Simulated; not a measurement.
# A decomposition energy, worked out: MgCd2TeSe2

The calculation used DFT PBE, scalar-relativistic, plane waves, PAW. Settings: cutoff 420 eV, Γ-centred meshes spaced at most about 0.3 Å⁻¹, and about 0.25 Å⁻¹ or finer for metals (2π included), Gaussian smearing. No spin polarisation.

The zero of energy is the elements' standard structures at the same level; no fitted shifts are applied.

All energies are static (0 K, no zero-point motion). Spin–orbit coupling, which can matter for Te, is left out. The reference forms of Se and Te are held partly by dispersion forces, which this level lacks.

A trial structure of MgCd2TeSe2 (reached from: random cell; relaxed: space group P-3m1 (No. 164), a = 4.193 Å, c = 11.908 Å) has a formation energy of -0.288 eV/atom. At its composition the lowest mixture among the elements and 26 reference phases computed alike (others may be missing) consists of these:

| phase | source | ΔE_f (eV/atom) |
| --- | --- | --- |
| CdSe (F-43m) | Materials Project | -0.633 |
| CdTe (F-43m) | COD | -0.464 |
| MgSe (P6_3mc) | Materials Project | -1.261 |

Q: Write the balanced decomposition and find its energy per atom, per formula unit and per mole of formula units.

A: Balancing Mg, Cd, Te and Se gives MgCd2TeSe2 → CdSe + CdTe + MgSe. The left side holds 6 atoms, and the products take 2/6 (CdSe), 2/6 (CdTe) and 2/6 (MgSe) of them. The mixture therefore lies at 2/6 × (-0.633) + 2/6 × (-0.464) + 2/6 × (-1.261) = -0.786 eV/atom. The reaction energy is -0.786 − (-0.288) = -0.498 eV/atom. Times 6 atoms that is -2.988 eV per MgCd2TeSe2, and times 96.485 it is -288 kJ per mole of MgCd2TeSe2. Decomposition is downhill, so the trial structure is unstable against this mixture.
